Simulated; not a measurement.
CdSiP2 (chalcopyrite, I-42d) at seven volumes, plane-wave PAW r²SCAN, shape and atoms relaxed at each. One row is withheld.

| V (Å³/atom) | P (GPa) | gap on the k-mesh (eV) |
|---|---|---|
| 19.330 | 9.62 | 1.33 |
| 19.967 | ? | ? |
| 20.605 | 2.71 | 1.52 |
| 21.242 | 0.00 | 1.60 |
| 21.879 | -2.30 | 1.68 |
| 22.516 | -4.25 | 1.74 |
| 23.154 | -5.90 | 1.78 |

Fit the shown pressures and predict the withheld one.

Third-order Birch–Murnaghan: P = (3/2)B₀(x^(7/2) − x^(5/2))[1 + (3/4)(B′ − 4)(x − 1)] with x = (V₀/V)^(2/3). Least squares on the six rows gives V₀ = 21.242 Å³/atom, B₀ = 82.83 GPa, B′ = 4.40. At V = 19.967, x = 1.0421 and P = 5.88 GPa. The run itself gave 5.89 GPa.

Do the same for the gap.

A parabola in y = ln(V/V₀) gives E_g = 1.60 + (2.5)y + (-5)y² eV; at y = -0.0619 that is 1.43 eV. The run gave 1.43 eV.

Symmetry was held in the r²SCAN relaxation. Spin–orbit coupling is left out wherever it is not named.

Potentials: the later of the program's two PAW sets.
